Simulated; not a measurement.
CuI:
```cif
data_Cu4I4
_chemical_formula_sum 'Cu4 I4'
_space_group_name_H-M_alt 'Pc'
_space_group_IT_number 7
_space_group_name_Hall 'P -2yc'
_cell_length_a 4.25890
_cell_length_b 8.51776
_cell_length_c 7.37616
_cell_angle_alpha 90.000
_cell_angle_beta 125.271
_cell_angle_gamma 90.000
loop_
_atom_site_label
_atom_site_type_symbol
_atom_site_symmetry_multiplicity
_atom_site_Wyckoff_symbol
_atom_site_fract_x
_atom_site_fract_y
_atom_site_fract_z
_atom_site_occupancy
Cu1 Cu 2 a 0.72997 0.62543 0.26771 1
Cu2 Cu 2 a 0.73369 0.12473 0.26874 1
I1 I 2 a 0.98088 0.62483 0.01795 1
I2 I 2 a 0.98258 0.12511 0.01851 1
```

Relaxed with r²SCAN.

Q: Which orbitals make up the states near the band edges in r²SCAN in a plane-wave PAW code?

A: Top 1 eV of the valence band: Cu 3d 64 %, I 5p 33 %. Bottom 1 eV of the conduction band: Cu 4s 65 %, I 5s 17 %, I 5p 12 %, outside the projected shells 5 %. Projections are on Löwdin-orthogonalised atomic valence shells; empty p or d shells of many metals are not among them.

Q: Tabulate the density of states.

A: States/eV per cell of 8 atoms, in 0.25 eV bins, energy from the valence-band maximum.

| E (eV) | total | Cu 3d | I 5p | Cu 4s |
|---|---|---|---|---|
| -7.85 | 0.00 | 0.00 | 0.00 | 0.00 |
| -7.60 | 0.00 | 0.00 | 0.00 | 0.00 |
| -7.35 | 0.00 | 0.00 | 0.00 | 0.00 |
| -7.10 | 0.00 | 0.00 | 0.00 | 0.00 |
| -6.85 | 0.00 | 0.00 | 0.00 | 0.00 |
| -6.60 | 0.00 | 0.00 | 0.00 | 0.00 |
| -6.35 | 0.00 | 0.00 | 0.00 | 0.00 |
| -6.10 | 0.00 | 0.00 | 0.00 | 0.00 |
| -5.85 | 3.14 | 0.09 | 2.38 | 0.63 |
| -5.60 | 14.56 | 0.55 | 10.75 | 3.04 |
| -5.35 | 8.04 | 0.50 | 5.78 | 1.57 |
| -5.10 | 2.54 | 0.33 | 1.76 | 0.35 |
| -4.85 | 4.24 | 0.62 | 3.31 | 0.23 |
| -4.60 | 7.78 | 1.20 | 6.19 | 0.28 |
| -4.35 | 8.31 | 1.60 | 6.37 | 0.23 |
| -4.10 | 19.95 | 4.49 | 15.07 | 0.13 |
| -3.85 | 27.43 | 9.31 | 17.88 | 0.01 |
| -3.60 | 0.00 | 0.00 | 0.00 | 0.00 |
| -3.35 | 0.00 | 0.00 | 0.00 | 0.00 |
| -3.10 | 0.00 | 0.00 | 0.00 | 0.00 |
| -2.85 | 0.00 | 0.00 | 0.00 | 0.00 |
| -2.60 | 0.00 | 0.00 | 0.00 | 0.00 |
| -2.35 | 0.00 | 0.00 | 0.00 | 0.00 |
| -2.10 | 18.91 | 18.49 | 0.13 | 0.09 |
| -1.85 | 60.71 | 59.41 | 0.51 | 0.27 |
| -1.60 | 19.57 | 17.65 | 1.25 | 0.16 |
| -1.35 | 19.08 | 15.66 | 2.83 | 0.14 |
| -1.10 | 16.22 | 12.06 | 3.65 | 0.12 |
| -0.85 | 12.85 | 8.63 | 3.83 | 0.09 |
| -0.60 | 7.46 | 4.64 | 2.61 | 0.05 |
| -0.35 | 3.94 | 2.29 | 1.56 | 0.02 |
| -0.10 | 1.25 | 0.69 | 0.55 | 0.00 |
| 0.15 | 0.00 | 0.00 | 0.00 | 0.00 |
| 0.40 | 0.00 | 0.00 | 0.00 | 0.00 |
| 0.65 | 0.00 | 0.00 | 0.00 | 0.00 |
| 0.90 | 0.00 | 0.00 | 0.00 | 0.00 |
| 1.15 | 0.00 | 0.00 | 0.00 | 0.00 |
| 1.40 | 0.00 | 0.00 | 0.00 | 0.00 |
| 1.65 | 0.00 | 0.00 | 0.00 | 0.00 |
| 1.90 | 0.04 | 0.00 | 0.00 | 0.03 |
| 2.15 | 0.15 | 0.00 | 0.01 | 0.10 |
| 2.40 | 0.26 | 0.00 | 0.03 | 0.17 |
| 2.65 | 0.88 | 0.01 | 0.12 | 0.53 |
| 2.90 | 2.55 | 0.03 | 0.37 | 1.38 |
| 3.15 | 4.36 | 0.06 | 0.54 | 1.67 |
| 3.40 | 7.30 | 0.11 | 1.01 | 2.63 |
| 3.65 | 8.94 | 0.13 | 1.34 | 3.31 |
| 3.90 | 6.62 | 0.08 | 0.96 | 2.35 |
| 4.15 | 4.73 | 0.05 | 0.66 | 1.53 |
| 4.40 | 3.15 | 0.03 | 0.37 | 0.81 |
| 4.65 | 3.94 | 0.03 | 0.37 | 0.79 |
| 4.90 | 5.59 | 0.04 | 0.39 | 0.81 |
| 5.15 | 8.18 | 0.05 | 0.48 | 0.96 |
| 5.40 | 6.00 | 0.03 | 0.30 | 0.57 |
| 5.65 | 3.45 | 0.01 | 0.08 | 0.11 |
| 5.90 | 7.30 | 0.03 | 0.14 | 0.14 |
| 6.15 | 8.49 | 0.04 | 0.18 | 0.24 |
| 6.40 | 7.48 | 0.03 | 0.18 | 0.29 |

The cell lies within 0.08 Å of space group F-43m (zinc blende), so the lower symmetry may be a remainder of the relaxation. Symmetry was held in the r²SCAN relaxation. The run is not spin-polarised. Scalar-relativistic: spin–orbit coupling is off unless named, which matters more the heavier the elements.

Potentials: the later of the program's two PAW sets.
